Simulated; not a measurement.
Unnamed-code input:

Unnamed-code input:
```yaml
crystal:
  lattice:
    - [3.3147341352, 0.0, 0.0]
    - [-1.6573670676, 2.8706439679, 0.0]
    - [0.0, 0.0, 5.4469474738]
  atoms:
    - { symbol: Ti, position: [0.0, 0.0, 0.0] }
    - { symbol: S, position: [0.3333333333, 0.6666666667, 0.2609353642] }
    - { symbol: S, position: [0.6666666667, 0.3333333333, 0.7390646358] }
kpoints:
  mp_grid: { grid: [30, 30, 16] }
hamiltonian:
  xc: lda
  pseudopotentials: { paw: { folder: ./paw }, kind: paw }
scf:
  occupations: { method: fermi_dirac, width: 0.1 }
elastic: { mode: relaxed_ion, stencil: two_point, amplitude: 0.005, f_tol: 0.0005 }
```

Output (shortened):

```
Pseudopotentials: kind: paw
Pseudopotential: Ti, paw, valence charge 12
Pseudopotential: S, paw, valence charge 6
Functional definition: SPW92
Crystal: 3 atoms, lattice volume = 51.830 Å³
Basis set: ecut = 420 eV, 1039 PW (Γ)
Bands: 16, of which v1, the nominal top of the filled ones, is band 12 counted from 1 (11 counted from 0)
Symmetry: 12 space group operations
Space group: P-3m1 (ITA 164), of the structure as read, at distance tolerance 3.7e-5 Å
k-points: 1344 of 14400
PAW frozen core: Ti, regenerated for the run's functional, and the local potential with it
PAW frozen core: S, regenerated for the run's functional, and the local potential with it
Initial density: superposition of atomic densities (chi_scale 0.1, normalization cell, long waves kept (reshape's long-wave potential 0.05 eV rms))
Initial wavefunctions: pseudopotential atomic-orbital guess
Eigensolver: davidson
Functional: x = slater, c = lda
all-band conjugate gradients solve this SCF's bands
the search or the solves at the SCF's close seem to have found levels that the self-consistency loop had missed (the run counts 9) …
SCF 1 converged in 13 iterations: F = -4193.509556 eV  dr2 = 3.52e-14
relax step   1: F+E_penalty+E_count = -4193.50955601 eV  Δ(F+E_penalty+E_count) = +0.000e0 eV  max|allowed force component| = 1.422e-2 eV/Å  Δτ_max = 0.0000 Å  (13 SCF iters, accepted)
Crystal: 3 atoms, lattice volume = 51.830 Å³
Initial density: handed on by an earlier stage of this run
Initial wavefunctions: pseudopotential atomic-orbital guess (no wavefunctions were taken with the density)
SCF 2 converged in 10 iterations: F = -4193.509570 eV  dr2 = 4.93e-14
relax step   2: F+E_penalty+E_count = -4193.50957046 eV  Δ(F+E_penalty+E_count) = -1.445e-5 eV  max|allowed force component| = 1.497e-3 eV/Å  Δτ_max = 0.0011 Å  (10 SCF iters, accepted)
density extrapolation: transplant  |δρ|_rms = 3.001e-2 e/Å³  SAD shift = 5.396e-5 e/Å³
Crystal: 3 atoms, lattice volume = 51.830 Å³
Initial wavefunctions: those handed on with the density
SCF 3 converged in 10 iterations: F = -4193.509571 eV  dr2 = 1.90e-18
relax step   3: F+E_penalty+E_count = -4193.50957062 eV  Δ(F+E_penalty+E_count) = -1.619e-7 eV  max|allowed force component| = 9.400e-7 eV/Å  Δτ_max = 0.0001 Å  (10 SCF iters, accepted)
Crystal: 3 atoms, lattice volume = 51.830 Å³
SCF 4 converged in 14 iterations: F = -4193.509571 eV  dr2 = 8.62e-19
Crystal: 3 atoms, lattice volume = 51.571 Å³
Basis set: ecut = 420 eV, 1015 PW (Γ)
Symmetry: 4 space group operations
k-points: 3737 of 14400
SCF 5 converged in 11 iterations: F = -4193.508863 eV  dr2 = 1.38e-14
relax step   1: F+E_penalty+E_count = -4193.50886344 eV  Δ(F+E_penalty+E_count) = +0.000e0 eV  max|allowed force component| = 4.693e-2 eV/Å  Δτ_max = 0.0000 Å  (11 SCF iters, accepted)
density extrapolation: transplant  |δρ|_rms = 3.009e-2 e/Å³  SAD shift = 1.794e-3 e/Å³
Crystal: 3 atoms, lattice volume = 51.571 Å³
SCF 6 converged in 9 iterations: F = -4193.509045 eV  dr2 = 6.95e-15
relax step   2: F+E_penalty+E_count = -4193.50904547 eV  Δ(F+E_penalty+E_count) = -1.820e-4 eV  max|allowed force component| = 5.967e-3 eV/Å  Δτ_max = 0.0036 Å  (9 SCF iters, accepted)
density extrapolation: transplant  |δρ|_rms = 3.005e-2 e/Å³  SAD shift = 2.499e-4 e/Å³
Crystal: 3 atoms, lattice volume = 51.571 Å³
SCF 7 converged in 7 iterations: F = -4193.509050 eV  dr2 = 8.73e-15
relax step   3: F+E_penalty+E_count = -4193.50904969 eV  Δ(F+E_penalty+E_count) = -4.218e-6 eV  max|allowed force component| = 2.256e-3 eV/Å  Δτ_max = 0.0005 Å  (7 SCF iters, accepted)
density extrapolation: transplant  |δρ|_rms = 3.005e-2 e/Å³  SAD shift = 1.547e-4 e/Å³
Crystal: 3 atoms, lattice volume = 51.571 Å³
SCF 8 converged in 7 iterations: F = -4193.509050 eV  dr2 = 1.02e-14
relax step   4: F+E_penalty+E_count = -4193.50905044 eV  Δ(F+E_penalty+E_count) = -7.518e-7 eV  max|allowed force component| = 2.141e-5 eV/Å  Δτ_max = 0.0003 Å  (7 SCF iters, accepted)
Crystal: 3 atoms, lattice volume = 51.571 Å³
SCF 9 converged in 6 iterations: F = -4193.509050 eV  dr2 = 1.61e-19
Crystal: 3 atoms, lattice volume = 52.089 Å³
SCF 10 converged in 11 iterations: F = -4193.508663 eV  dr2 = 9.53e-15
relax step   1: F+E_penalty+E_count = -4193.50866281 eV  Δ(F+E_penalty+E_count) = +0.000e0 eV  max|allowed force component| = 4.568e-2 eV/Å  Δτ_max = 0.0000 Å  (11 SCF iters, accepted)
density extrapolation: transplant  |δρ|_rms = 2.993e-2 e/Å³  SAD shift = 1.835e-3 e/Å³
Crystal: 3 atoms, lattice volume = 52.089 Å³
SCF 11 converged in 9 iterations: F = -4193.508844 eV  dr2 = 9.49e-15
relax step   2: F+E_penalty+E_count = -4193.50884395 eV  Δ(F+E_penalty+E_count) = -1.811e-4 eV  max|allowed force component| = 2.131e-3 eV/Å  Δτ_max = 0.0037 Å  (9 SCF iters, accepted)
density extrapolation: transplant  |δρ|_rms = 2.997e-2 e/Å³  SAD shift = 9.281e-5 e/Å³
Crystal: 3 atoms, lattice volume = 52.089 Å³
SCF 12 converged in 11 iterations: F = -4193.508844 eV  dr2 = 4.42e-19
relax step   3: F+E_penalty+E_count = -4193.50884436 eV  Δ(F+E_penalty+E_count) = -4.089e-7 eV  max|allowed force component| = 6.515e-6 eV/Å  Δτ_max = 0.0002 Å  (11 SCF iters, accepted)
Crystal: 3 atoms, lattice volume = 52.089 Å³
SCF 13 converged in 6 iterations: F = -4193.508844 eV  dr2 = 0.0
Crystal: 3 atoms, lattice volume = 51.571 Å³
Basis set: ecut = 420 eV, 1003 PW (Γ)
SCF 14 converged in 11 iterations: F = -4193.508928 eV  dr2 = 5.41e-14
relax step   1: F+E_penalty+E_count = -4193.50892846 eV  Δ(F+E_penalty+E_count) = +0.000e0 eV  max|allowed force component| = 8.381e-2 eV/Å  Δτ_max = 0.0000 Å  (11 SCF iters, accepted)
density extrapolation: transplant  |δρ|_rms = 3.014e-2 e/Å³  SAD shift = 3.032e-3 e/Å³
Crystal: 3 atoms, lattice volume = 51.571 Å³
SCF 15 converged in 9 iterations: F = -4193.509430 eV  dr2 = 1.86e-14
relax step   2: F+E_penalty+E_count = -4193.50942976 eV  Δ(F+E_penalty+E_count) = -5.013e-4 eV  max|allowed force component| = 9.553e-4 eV/Å  Δτ_max = 0.0061 Å  (9 SCF iters, accepted)
density extrapolation: transplant  |δρ|_rms = 3.007e-2 e/Å³  SAD shift = 3.417e-5 e/Å³
Crystal: 3 atoms, lattice volume = 51.571 Å³
SCF 16 converged in 10 iterations: F = -4193.509430 eV  dr2 = 3.16e-19
relax step   3: F+E_penalty+E_count = -4193.50942982 eV  Δ(F+E_penalty+E_count) = -6.544e-8 eV  max|allowed force component| = 3.326e-6 eV/Å  Δτ_max = 0.0001 Å  (10 SCF iters, accepted)
Crystal: 3 atoms, lattice volume = 51.571 Å³
SCF 17 converged in 6 iterations: F = -4193.509430 eV  dr2 = 0.0
Crystal: 3 atoms, lattice volume = 52.089 Å³
SCF 18 converged in 11 iterations: F = -4193.508683 eV  dr2 = 4.04e-14
relax step   1: F+E_penalty+E_count = -4193.50868257 eV  Δ(F+E_penalty+E_count) = +0.000e0 eV  max|allowed force component| = 8.334e-2 eV/Å  Δτ_max = 0.0000 Å  (11 SCF iters, accepted)
density extrapolation: transplant  |δρ|_rms = 2.988e-2 e/Å³  SAD shift = 2.974e-3 e/Å³
Crystal: 3 atoms, lattice volume = 52.089 Å³
SCF 19 converged in 9 iterations: F = -4193.509191 eV  dr2 = 2.16e-14
relax step   2: F+E_penalty+E_count = -4193.50919054 eV  Δ(F+E_penalty+E_count) = -5.080e-4 eV  max|allowed force component| = 1.561e-3 eV/Å  Δτ_max = 0.0060 Å  (9 SCF iters, accepted)
density extrapolation: transplant  |δρ|_rms = 2.996e-2 e/Å³  SAD shift = 5.675e-5 e/Å³
Crystal: 3 atoms, lattice volume = 52.089 Å³
SCF 20 converged in 11 iterations: F = -4193.509191 eV  dr2 = 1.53e-19
relax step   3: F+E_penalty+E_count = -4193.50919072 eV  Δ(F+E_penalty+E_count) = -1.773e-7 eV  max|allowed force component| = 5.801e-6 eV/Å  Δτ_max = 0.0001 Å  (11 SCF iters, accepted)
Crystal: 3 atoms, lattice volume = 52.089 Å³
SCF 21 converged in 6 iterations: F = -4193.509191 eV  dr2 = 0.0
Crystal: 3 atoms, lattice volume = 51.830 Å³
Basis set: ecut = 420 eV, 1025 PW (Γ)
SCF 22 converged in 10 iterations: F = -4193.509176 eV  dr2 = 1.21e-14
relax step   1: F+E_penalty+E_count = -4193.50917560 eV  Δ(F+E_penalty+E_count) = +0.000e0 eV  max|allowed force component| = 4.725e-2 eV/Å  Δτ_max = 0.0000 Å  (10 SCF iters, accepted)
density extrapolation: transplant  |δρ|_rms = 3.001e-2 e/Å³  SAD shift = 1.796e-3 e/Å³
Crystal: 3 atoms, lattice volume = 51.830 Å³
SCF 23 converged in 8 iterations: F = -4193.509426 eV  dr2 = 2.86e-14
relax step   2: F+E_penalty+E_count = -4193.50942583 eV  Δ(F+E_penalty+E_count) = -2.502e-4 eV  max|allowed force component| = 2.022e-2 eV/Å  Δτ_max = 0.0037 Å  (8 SCF iters, accepted)
density extrapolation: transplant  |δρ|_rms = 3.001e-2 e/Å³  SAD shift = 1.363e-3 e/Å³
Crystal: 3 atoms, lattice volume = 51.830 Å³
SCF 24 converged in 8 iterations: F = -4193.509480 eV  dr2 = 6.21e-14
relax step   3: F+E_penalty+E_count = -4193.50947991 eV  Δ(F+E_penalty+E_count) = -5.409e-5 eV  max|allowed force component| = 5.716e-3 eV/Å  Δτ_max = 0.0028 Å  (8 SCF iters, accepted)
density extrapolation: transplant  |δρ|_rms = 3.002e-2 e/Å³  SAD shift = 2.055e-4 e/Å³
Crystal: 3 atoms, lattice volume = 51.830 Å³
SCF 25 converged in 8 iterations: F = -4193.509482 eV  dr2 = 3.80e-15
relax step   4: F+E_penalty+E_count = -4193.50948228 eV  Δ(F+E_penalty+E_count) = -2.363e-6 eV  max|allowed force component| = 2.061e-5 eV/Å  Δτ_max = 0.0004 Å  (8 SCF iters, accepted)
Crystal: 3 atoms, lattice volume = 51.830 Å³
SCF 26 converged in 6 iterations: F = -4193.509482 eV  dr2 = 1.30e-19
Crystal: 3 atoms, lattice volume = 51.830 Å³
SCF 27 converged in 10 iterations: F = -4193.509179 eV  dr2 = 8.47e-15
relax step   1: F+E_penalty+E_count = -4193.50917883 eV  Δ(F+E_penalty+E_count) = +0.000e0 eV  max|allowed force component| = 4.665e-2 eV/Å  Δτ_max = 0.0000 Å  (10 SCF iters, accepted)
density extrapolation: transplant  |δρ|_rms = 3.001e-2 e/Å³  SAD shift = 3.116e-3 e/Å³
Crystal: 3 atoms, lattice volume = 51.830 Å³
SCF 28 converged in 8 iterations: F = -4193.509483 eV  dr2 = 9.00e-14
relax step   2: F+E_penalty+E_count = -4193.50948330 eV  Δ(F+E_penalty+E_count) = -3.045e-4 eV  max|allowed force component| = 1.135e-3 eV/Å  Δτ_max = 0.0064 Å  (8 SCF iters, accepted)
density extrapolation: transplant  |δρ|_rms = 3.001e-2 e/Å³  SAD shift = 5.684e-5 e/Å³
Crystal: 3 atoms, lattice volume = 51.830 Å³
SCF 29 converged in 10 iterations: F = -4193.509483 eV  dr2 = 2.48e-18
relax step   3: F+E_penalty+E_count = -4193.50948344 eV  Δ(F+E_penalty+E_count) = -1.386e-7 eV  max|allowed force component| = 9.413e-6 eV/Å  Δτ_max = 0.0001 Å  (10 SCF iters, accepted)
Crystal: 3 atoms, lattice volume = 51.830 Å³
SCF 30 converged in 6 iterations: F = -4193.509483 eV  dr2 = 0.0
SCF converged after 14 iterations
Stability not checked: this state was not tested for a lower state beside it, because too few of the mixer's solves of this state at the end of the SCF gave a …
Free energy (F): -4193.509571 eV
Harris-Foulkes:  -4193.509571 eV  (|F-HF|=9.09e-13)
Internal energy: -4193.486796 eV  (E = F + TS)
E sigma→0 (E₀):  -4193.498183 eV
Entropy (-TS):   -0.022774 eV (-7.591 meV/atom)
Fermi energy:    8.918832 eV
--- Per-component energies (eV) ---
  E_band       = -184.630941
  E_kinetic    = 493.690945
  E_local      = -1512.966362  (includes V_loc(G=0)·N_el)
  E_nonlocal   = 135.218015
  E_hartree    = 602.976804
  E_xc         = -292.952698
  E_vxc        = -312.761359  (∫ρ·V_xc dr)
  E_paw        = -2146.751915  (= ΣΔE_a)
  E_vpaw       = -193.765712  (= ΣTr[D̂ρ^β])
  E_aug_tail   = -0.000076  (compensation charges beyond the density's cutoff)
  E_ewald      = -1473.333855
  E_core_change = 0.632346  (= ΣΔE_core)
  E_smearing   = -0.022774  (= −TS)
  E_closure    = 0.000000  (closes the sum)
  Σ components = -4193.509571   (vs F -4193.509571, Δ=0.00e0)
--- Forces (eV/Å), atoms counted from 1 ---
  atom   1  Ti     0.00000000     0.00000000     0.00000000
  atom   2  S      0.00000000     0.00000000    -0.00000094
  atom   3  S      0.00000000     0.00000000     0.00000094
  max |Σ_I F_I| component: 0.0 eV/Å
--- Stress (GPa, compression-positive) ---
       -0.066695       0.000000       0.000000
        0.000000      -0.066695       0.000000
        0.000000       0.000000      -0.079038
  P = ⅓ Tr σ = -0.0708 GPa (-0.708 kbar)
  The stress holds the Pulay correction. Without it, at fixed plane waves, as pw.x and ABINIT print it: P = -0.1171 GPa
  The stress includes an estimate of the error left by incomplete SCF convergence (largest component 0.0000 GPa).
--- Band table (eV; the first three rows and the last of 1344) ---
  k-point 0: bands = ["-47.7972", "-24.3729", "-24.3074", "-24.3074", "-5.2308", "-3.1477", "3.0123", "6.1756", "6.1756", "9.2550", "9.2576", "9.2576", "9.5255", "9.5255", "9.7991", "12.5800"]
  k-point 1: bands = ["-47.7972", "-24.3729", "-24.3074", "-24.3074", "-5.2171", "-3.1767", "3.0629", "6.1783", "6.1783", "9.0598", "9.2450", "9.2450", "9.5248", "9.5248", "9.9346", "12.5995"]
  k-point 2: bands = ["-47.7972", "-24.3729", "-24.3074", "-24.3074", "-5.1764", "-3.2602", "3.2108", "6.1860", "6.1860", "8.6776", "9.2097", "9.2097", "9.5222", "9.5222", "10.1432", "12.6548"]
  k-point 1343: bands = ["-47.7754", "-24.4369", "-24.4369", "-24.3291", "-2.9676", "-2.9676", "4.1682", "4.1682", "5.0345", "5.5164", "6.7243", "6.7243", "10.3478", "10.4949", "10.4949", "13.0941"]
  band table: 16 of 16 bands, residual norms ≤ 1.0e-3 eV
--- Elastic constants: 3 strain directions × 2 members + reference (group order 12) ---
  dense FFT box of the reference and of every strained cell: 24×24×40
  strains applied: 11, 33, 23; error gains …
  reference relaxed by the batch: 3 steps …
  largest displacement 1.0e-3 Å; the constants are those of the deck's cell at these positions:
  atoms:
    - { symbol: Ti, position: [0.0, 0.0, 0.0] }
    - { symbol: S, position: [0.33333333333333337, 0.6666666666666667, 0.2611240038886912] }
    - { symbol: S, position: [0.6666666666666665, 0.33333333333333337, 0.7388759961113089] }
  C = ∂σ_k/∂η_j (tension-positive GPa; Voigt order 11 22 33 23 13 12):
       154.109     30.358     14.394     -4.856      0.000      0.000
        30.358    154.109     14.394      4.856      0.000      0.000
        14.370     14.370     64.502      0.000      0.000      0.000
        -4.861      4.861      0.000     21.725      0.000      0.000
         0.000      0.000      0.000      0.000     21.725     -4.861
         0.000      0.000      0.000      0.000     -4.856     61.876
  reference stress σ⁰ (GPa):      0.067      0.067      0.079      0.000      0.000      0.000
  moduli (Voigt/Reuss/Hill, GPa): K = 54.55/44.87/49.71   G = 41.97/32.24/37.10   E = 89.14   ν = 0.201
  mechanically stable: yes (min eigenvalue of sym C = 21.15 GPa)
  strain η (Voigt 11):  stress-route row diagonal C_11 = 154.11 GPa, energy-path curvature d²(F+E_count+ΔE)/dδ²/Ω₀ = 154.10 GPa
         δ    σ_11 (GPa)             F (eV)   n_scf  n_hpsi   n_pw
    -5.000e-3      -0.7135       -4193.5090504       6  899364   1040   relax 4 steps, max|allowed force component| 2.14e-5 eV/Å
     5.000e-3       0.8276       -4193.5088444       6  896085   1044   relax 3 steps, max|allowed force component| 6.51e-6 eV/Å
  strain η (Voigt 33):  stress-route row diagonal C_33 = 64.50 GPa, energy-path curvature d²(F+E_count+ΔE)/dδ²/Ω₀ = 64.47 GPa
         δ    σ_33 (GPa)             F (eV)   n_scf  n_hpsi   n_pw
    -5.000e-3      -0.2600       -4193.5094298       6  322181   1038   relax 3 steps, max|allowed force component| 3.33e-6 eV/Å
     5.000e-3       0.3850       -4193.5091907       6  321417   1050   relax 3 steps, max|allowed force component| 5.80e-6 eV/Å
  strain η (Voigt 23):  stress-route row diagonal C_44 = 21.72 GPa, energy-path curvature d²(F+E_count+ΔE)/dδ²/Ω₀ = 21.69 GPa
         δ    σ_23 (GPa)             F (eV)   n_scf  n_hpsi   n_pw
    -5.000e-3      -0.1096       -4193.5094823       6  899467   1044   relax 4 steps, max|allowed force component| 2.06e-5 eV/Å
     5.000e-3       0.1077       -4193.5094834       6  898585   1044   relax 3 steps, max|allowed force component| 9.41e-6 eV/Å
```

Cost: around 70 core-minutes (rough) on shared cores.

The LDA relaxation kept the symmetry of its start; of distortions, only those at the zone centre were tested. No spin polarisation was allowed. A crystal of weakly bound layers computed without a dispersion correction: the cell and the soft elastic constants depend strongly on that. As this level gives no gap, shear constants depend on the k-mesh and smearing (Fermi–Dirac, 0.1 eV here).

Potentials: the earlier of the program's two PAW sets. The files were generated under PBE; for other functionals the program regenerates the frozen cores, and for LDA and PBEsol the local potential too.

The unnamed code is a plane-wave DFT program.
